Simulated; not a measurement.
NaCuO$_{2}$:
```yaml
crystal:
  lattice:
    - [3.24281, 1.36815, 0.00000]
    - [-3.24281, 1.36815, 0.00000]
    - [-3.09440, 0.00000, 5.20813]
  atoms:
    - { symbol: Na, position: [0.00000, 0.00000, 0.50000] }
    - { symbol: Cu, position: [0.00000, 0.00000, 0.00000] }
    - { symbol: O, position: [0.57463, 0.42537, 0.22880] }
    - { symbol: O, position: [0.42537, 0.57463, 0.77120] }
```

Relaxed with PBEsol. Special points in fractions of this cell's reciprocal vectors: Γ (0.000, 0.000, 0.000); C (0.310, 0.310, 0.000); C2 (-0.310, 0.690, 0.000); Y2 (-0.500, 0.500, 0.000); M2 (-0.500, 0.500, 0.500); D (-0.277, 0.723, 0.500); D2 (0.277, 0.277, 0.500); A (0.000, 0.000, 0.500); L2 (0.000, 0.500, 0.500); V2 (0.000, 0.500, 0.000).

Task: List the band energies nearest the valence-band maximum at these points for the unnamed program at the PBEsol level (PAW).

Result: In eV from the valence-band maximum; about four levels below and three above (degenerate sets whole), none deeper than 8.9 eV; … stands for higher levels left out; points with the same levels are listed once.

```tsv
k	below	above
Γ	-1.93 -1.92 -1.53 -1.04 -0.07	1.87 3.90 …
C	-1.97 -1.58 -1.05 -0.59	0.95 7.15 …
Y2	-1.91 -1.71 -1.18 -0.37	1.92 6.46 …
M2	-1.65 -1.20 -1.19 -0.39	1.85 6.48 …
D	-2.35 -1.70 -1.06 -0.35	1.31 7.31 …
A	-1.91 -1.64 -1.62 0.00	1.97 5.32 …
L2	-2.50 -1.63 -1.27 -0.06	1.24 6.89 …
V2	-2.50 -1.65 -1.24 -0.06	1.28 6.70 …
```

Space group C2/m. The first step of the workflow began from a Materials Project structure, measured or hypothetical; the Crystallography Open Database files this formula in space group No. 12, but the cells were not matched. Its standing as an ambient phase is unchecked. The PBEsol relaxation kept the symmetry of its start; whether a distortion lowers the energy is not shown. The run is not spin-polarised. No Hubbard U is applied.

Potentials: the later of the program's two PAW sets.
